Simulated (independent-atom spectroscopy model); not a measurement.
**Na₃SbTe₃: electron backscattering and penetration**

Material: Na₃SbTe₃, density 4.202 g/cm³ (from a DFT-relaxed cell). Simulated by single-scattering Monte Carlo in a thick homogeneous target (6000 tracks per energy, so values carry statistical noise): Dirac partial-wave elastic cross sections of free atoms and continuous slowing down by the Joy-Luo formula, without straggling or secondary electrons. Tracks are followed down to 3 % of the beam energy or 100 eV, whichever is larger.

Beam tilt 0° from the normal.

```csv
beam (keV),backscatter coefficient,mean exit energy / beam energy,depth holding 99 % of tracks (nm),median deposition depth (nm),radius holding 90 % of exits (nm)
25,0.38,0.73,3300,980,1900
30,0.39,0.73,4400,1300,2500
50,0.38,0.73,10000,3100,5700
```

Run: 2.6 s of CPU time on 1 thread of Intel(R) Xeon(R) Processor @ 2.60GHz (shared host), peak memory 0.87 GiB.
